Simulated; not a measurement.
Input:

InS:
```yaml
crystal:
  lattice:
    - [4.37733, 0.00000, 0.00000]
    - [0.00000, 10.68074, 0.00000]
    - [0.00000, 0.00000, 3.95041]
  atoms:
    - { symbol: In, position: [0.37994, 0.62011, 0.50000] }
    - { symbol: In, position: [0.62006, 0.37989, 0.50000] }
    - { symbol: In, position: [0.87994, 0.87989, 0.00000] }
    - { symbol: In, position: [0.12006, 0.12011, 0.00000] }
    - { symbol: S, position: [0.51014, 0.84962, 0.50000] }
    - { symbol: S, position: [0.48986, 0.15038, 0.50000] }
    - { symbol: S, position: [0.01014, 0.65038, 0.00000] }
    - { symbol: S, position: [0.98986, 0.34962, 0.00000] }
```

This is the PBEsol-relaxed structure. Tensor components refer to the Cartesian frame of this cell.

Task: All from DFT-PBEsol with PAW potentials, unless another level is named. Predict the hole effective mass with spin–orbit coupling.

Result: 0.20, 0.33, 0.74 mₑ (principal values).

Task: And the HSE06 gap on the PBEsol cell?

Result: 1.60 eV.

Task: Give the weight of the valence-edge state by species (Voronoi cells).

Result: S 66 %, In 34 %.

Task: And the conduction-band minimum?

Result: on the Y–Γ line, 43 % of the way from Y (k = 0.000, 0.286, 0.000) (2 equivalent valleys).

Space group Pnnm. The workflow started from a Materials Project entry (that database holds measured and hypothetical structures alike); the Crystallography Open Database files this formula in space group No. 58, but the cells were not matched. Its standing as an ambient phase is unchecked. The cell was relaxed with PBEsol under the symmetry of its start; its stability against distortions is not shown here. Spin–orbit coupling is left out wherever it is not named.

Potentials: the later of the program's two PAW sets.
